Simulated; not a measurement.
Problem. Each is relaxed and computed with plane-wave PAW r²SCAN. Which is the only one with a gap?
A. MgAl2Ge2, P-3m1 (Mg on 1a, Al on 2d, Ge on 2d)
B. Rb3NaW2O8, P-3m1 (Pearson symbol hP14)
C. WC, P-6m2 (W on 1a, C on 1f)
D. LaAl2Si2, P-3m1 (La on 1a, Al on 2d, Si on 2d)

Solution. B, Rb3NaW2O8, P-3m1 (Pearson symbol hP14). Rb3NaW2O8: gap 5.58 eV (indirect); LaAl2Si2: metal; MgAl2Ge2: metal; WC: metal. Standing as an ambient phase not checked: Rb3NaW2O8, P-3m1 (Pearson symbol hP14); LaAl2Si2, P-3m1 (La on 1a, Al on 2d, Si on 2d); MgAl2Ge2, P-3m1 (Mg on 1a, Al on 2d, Ge on 2d). All cells were relaxed under the symmetry of their starts (and spin orders); stability against distortions was not tested throughout. Rows with no word on spin ran without spin polarisation. Spin–orbit coupling is left out wherever it is not named.

Potentials: the later of the program's two PAW sets.
